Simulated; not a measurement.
**PbI2: computed property card**

PbI2:
```xyz
3
Lattice="2.3371 1.3493 7.8811 -2.3371 1.3493 7.8811 0.0000 -2.6986 7.8811" Properties=species:S:1:pos:R:3 pbc="T T T"
Pb     0.0000     0.0000     0.0000
I      0.0000     0.0000    17.6216
I      0.0000     0.0000     6.0216
```

Space group R-3m (No. 166); conventional cell a = b = 4.6742 Å, c = 23.6432 Å, α = β = 90.00°, γ = 120.00°.

Method: PBE in a plane-wave PAW code. The cell and atoms are relaxed at this level. Other levels are named where they apply.

### Cell and energy

```yaml
volume_per_atom: 49.71 Å³
density: 5.13 g/cm³
Formation energy from the elements (no fitted shifts): -0.67 eV/atom
```

### Electronic structure

```yaml
band_gap: 2.44 eV (indirect)
valence_band_maximum: on the Γ–S0 line, 50 % of the way from Γ (k = 0.000, 0.172, -0.172 in fractions of the reciprocal vectors)
conduction_band_minimum: at T
smallest_direct_gap_on_the_standard_path: 2.57 eV
electron_effective_mass: 0.27, 0.27, 2.3 mₑ (principal values)
hole_effective_mass: 0.58, 2.2, 6.3 mₑ (principal values)
```

The workflow started from a Materials Project entry (that database holds measured and hypothetical structures alike); the Crystallography Open Database files this formula in space group No. 166, but the cells were not matched. It is not the phase usual at ambient conditions (space group No. 164). The cell was relaxed with PBE under the symmetry of its start; whether a distortion lowers the energy is not shown. The volume lies over 15 % above that of the usual cell of this phase: another minimum, or an error of the functional. A crystal of weakly bound layers computed without a dispersion correction: the cell and the soft elastic constants depend strongly on that. The references are the lowest solids computed at this level, not always the standard phases. Scalar-relativistic: spin–orbit coupling is off unless named, which matters more the heavier the elements.

Potentials: the later of the program's two PAW sets.
